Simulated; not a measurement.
SnTe:
```
SnTe
1.0
    2.24504     1.29617     3.77392
   -2.24504     1.29617     3.77392
    0.00000    -2.59235     3.77392
Sn Te
1 1
Direct
  0.23861   0.23861   0.23861
  0.76139   0.76139   0.76139
```

Relaxed with r²SCAN. Special points in fractions of this cell's reciprocal vectors: Γ (0.000, 0.000, 0.000); T (0.500, 0.500, 0.500); H2 (0.755, 0.245, 0.500); H0 (0.500, -0.245, 0.245); L (0.500, 0.000, 0.000); S0 (0.373, -0.373, 0.000); S2 (0.627, 0.000, 0.373); F (0.500, 0.000, 0.500).

Q: List the band energies nearest the valence-band maximum at these points for r²SCAN in a plane-wave PAW code.

A: In eV from the valence-band maximum; about four levels below and three above (degenerate sets whole), none deeper than 8.9 eV; points with the same levels are listed once.

```csv
k,below,above
Γ,-4.71 -2.19 -2.13 -2.13,3.10 3.41 3.41
T,-8.20 -1.83 -1.83 -0.12,0.80 0.80 0.92
H2,-7.43 -4.68 -4.63 -0.89,1.21 4.85 4.90
L,-8.30 -2.02 -1.98 0.00,0.41 0.75 0.90
S0,-7.49 -4.99 -3.20 -2.55,3.02 3.41 4.77
F,-6.72 -5.19 -3.63 -3.63,2.47 5.08 5.41
```

Space group R3m. The cell is a constructed one: a structure type filled with these elements; neither database checked (COD, Materials Project) lists it. It is not the phase usual at ambient conditions (space group No. 225). Symmetry was held in the r²SCAN relaxation; of distortions, only those at the zone centre were tested. Scalar-relativistic: spin–orbit coupling is off unless named, which matters more the heavier the elements.

Potentials: the later of the program's two PAW sets.
